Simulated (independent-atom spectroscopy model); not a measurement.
Calculated: specular X-ray reflectivity by Parratt recursion with Névot-Croce roughness and Henke factors; no beam divergence or background; θ is the grazing angle of incidence, not 2θ. Photon energy 8047.8 eV (λ = 1.5406 Å).

Question: A film of NbN lies on SiC (density 3.21 g/cm³, roughness 0.56 nm). What thickness, density and surface roughness give this curve?

```csv
θ (°),log₁₀ R
0.1,-0.01
0.15,-0.02
0.2,-0.03
0.25,-0.04
0.3,-0.07
0.35,-0.13
0.4,-0.45
0.45,-1.64
0.5,-1.20
0.55,-1.46
0.6,-2.39
0.65,-2.23
0.7,-1.99
0.75,-2.26
0.8,-3.10
0.85,-3.08
0.9,-2.67
0.95,-2.77
1,-3.34
1.05,-4.22
1.1,-3.40
1.15,-3.27
1.2,-3.55
1.25,-4.50
1.3,-4.42
1.35,-3.87
1.4,-3.89
1.45,-4.34
1.5,-6.18
1.55,-4.71
1.6,-4.39
1.65,-4.53
1.7,-5.17
1.75,-6.45
1.8,-5.11
1.85,-4.94
1.9,-5.19
1.95,-6.02
2,-6.27
2.05,-5.58
2.1,-5.52
2.15,-5.86
2.2,-6.73
2.25,-6.49
2.3,-6.09
2.35,-6.13
2.4,-6.52
2.45,-7.16
2.5,-6.85
2.55,-6.63
```

Answer: The curve was made with thickness 18.2 nm, density 7.51 g/cm³ and roughness 0.75 nm. In a fit the fringe spacing fixes the thickness, the fringe contrast, and the critical angle where the film's is the higher one, the density, and the decay at high angle the roughness. Three successive clear minima on this grid, from 2° to 2.45°, give λ/(2Δsin θ) ≈ 20 nm without a refraction correction.
